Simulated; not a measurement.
LaN in space group Pnma (No. 62; La on 4c, N on 4c) under volume change, the unnamed program at the PBE level (PAW), shape and atoms relaxed at each volume.

```
V (Å³/atom)  E − E(relaxed) (meV/atom)  P (GPa)  gap on the k-mesh (eV)
-----------  -------------------------  -------  ----------------------
17.646                            26.4     8.02                    0.00
18.209                             6.2     3.68                    0.08
18.773                             0.0    -0.01                    0.26
19.336                             5.5    -2.98                    0.42
19.899                            20.0    -5.15                    0.63
20.462                            40.6    -6.29                    0.95
```

Problem. What does a third-order Birch–Murnaghan fit give for V₀, B₀ and B′?

Solution. V₀ = 18.75 Å³/atom, B₀ = 106 GPa, B′ = 7.9.

The start of the workflow was typed in or built on a structure type; neither database checked (COD, Materials Project) lists it. COD files the formula under space group No. 225 (rocksalt). This cell is a slightly distorted form of that structure, doubled along one axis, with the atoms shifted off the rocksalt sites. The shifts grow as the cell expands, so the fitted B₀ and B′ include this relaxation and aren't those of undistorted rocksalt. Whether it is the stable phase at ambient conditions was not checked. Symmetry was held in the PBE relaxation; its stability against distortions is not shown here. Spin–orbit coupling is left out wherever it is not named.

Potentials: the earlier of the program's two PAW sets.
